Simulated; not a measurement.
SnO2:
```
CELL_PARAMETERS angstrom
      4.78976     0.00000     0.00000
      0.00000     5.82391     0.00000
      0.00000     0.00000     5.30541
ATOMIC_POSITIONS crystal
  Sn 0.00000 0.66516 0.25000
  Sn 0.50000 0.83484 0.75000
  Sn 0.50000 0.16516 0.25000
  Sn 0.00000 0.33484 0.75000
  O  0.76989 0.39294 0.07817
  O  0.73011 0.10706 0.57817
  O  0.73011 0.89294 0.07817
  O  0.76989 0.60706 0.57817
  O  0.23011 0.60706 0.92183
  O  0.26989 0.89294 0.42183
  O  0.26989 0.10706 0.92183
  O  0.23011 0.39294 0.42183
```

Relaxed with PBE. Special points in fractions of this cell's reciprocal vectors: Γ (0.000, 0.000, 0.000); X (0.500, 0.000, 0.000); S (0.500, 0.500, 0.000); Y (0.000, 0.500, 0.000); Z (0.000, 0.000, 0.500); U (0.500, 0.000, 0.500); R (0.500, 0.500, 0.500); T (0.000, 0.500, 0.500).

Problem. List the band energies nearest the valence-band maximum at these points for the unnamed program at the PBE level (PAW).

Solution. In eV from the valence-band maximum; about four levels below and three above (degenerate sets whole), none deeper than 8.9 eV; points with the same levels are listed once.

```tsv
k	below	above
Γ	-0.57 -0.16 -0.11 -0.02	0.99 5.76 5.86
X	-0.26 -0.26 -0.05 -0.05	4.17 4.17 4.92 4.92
S	-0.57 -0.57 -0.17 -0.17	4.59 4.59 5.69 5.69
Y	-0.85 -0.85 -0.09 -0.09	3.70 3.70 6.49 6.49
Z	-0.22 -0.22 -0.18 -0.18	4.07 4.07 5.84 5.84
U	-0.22 -0.22 -0.22 -0.22	4.63 4.63 4.63 4.63
R	-0.34 -0.34 -0.34 -0.34	5.05 5.05 5.05 5.05
T	-0.29 -0.29 -0.29 -0.29	5.15 5.15 5.15 5.15
```

Space group Pbcn. This is a known high-pressure phase of the composition, computed here at zero pressure and temperature. The PBE relaxation kept the symmetry of its start; whether a distortion lowers the energy is not shown. Scalar-relativistic: spin–orbit coupling is off unless named, which matters more the heavier the elements.

Potentials: the earlier of the program's two PAW sets.
